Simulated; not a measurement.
**HfO$_{2}$: computed property card**

HfO$_{2}$:
```yaml
crystal:
  lattice:
    - [5.29431, 0.00000, 0.00000]
    - [0.00000, 5.06971, 0.00000]
    - [0.00000, 0.00000, 5.10177]
  atoms:
    - { symbol: Hf, position: [0.03259, 0.26629, 0.24001] }
    - { symbol: Hf, position: [0.96741, 0.73371, 0.74001] }
    - { symbol: Hf, position: [0.46741, 0.26629, 0.74001] }
    - { symbol: Hf, position: [0.53259, 0.73371, 0.24001] }
    - { symbol: O, position: [0.36543, 0.06761, 0.38316] }
    - { symbol: O, position: [0.63457, 0.93239, 0.88316] }
    - { symbol: O, position: [0.13457, 0.06761, 0.88316] }
    - { symbol: O, position: [0.86543, 0.93239, 0.38316] }
    - { symbol: O, position: [0.72923, 0.46278, 0.48983] }
    - { symbol: O, position: [0.27077, 0.53722, 0.98983] }
    - { symbol: O, position: [0.77077, 0.46278, 0.98983] }
    - { symbol: O, position: [0.22923, 0.53722, 0.48983] }
```

Space group Pca2_1 (No. 29); conventional cell a = 5.2943 Å, b = 5.0697 Å, c = 5.1018 Å, α = β = γ = 90.00°.

Method: PBE in a plane-wave PAW code. Geometry: relaxed at this level of theory. Other levels are named where they apply.

**Cell and energy**

```json
{
  "volume_per_atom": "11.41 Å³",
  "density": "10.21 g/cm³",
  "Formation energy from the elements (no fitted shifts)": "-3.41 eV/atom"
}
```

**Electronic structure**

```json
{
  "band_gap": "4.37 eV (indirect)",
  "valence_band_maximum": "at Γ",
  "conduction_band_minimum": "off the standard path, at k = (0.271, -0.500, 0.359) in fractions of the reciprocal vectors",
  "smallest_direct_gap_on_the_standard_path": "4.59 eV",
  "electron_effective_mass": "1.3, 1.9, 6.3 mₑ (principal values)",
  "hole_effective_mass": "1.0, 2.0, 15 mₑ (principal values)",
  "Gap with spin–orbit coupling": "4.31 eV"
}
```

Symmetry was held in the PBE relaxation. No spin polarisation was allowed. The references are the lowest solids computed at this level, not always the standard phases (solids in place of the gases). Spin–orbit coupling is left out wherever it is not named.

Potentials: the earlier of the program's two PAW sets.
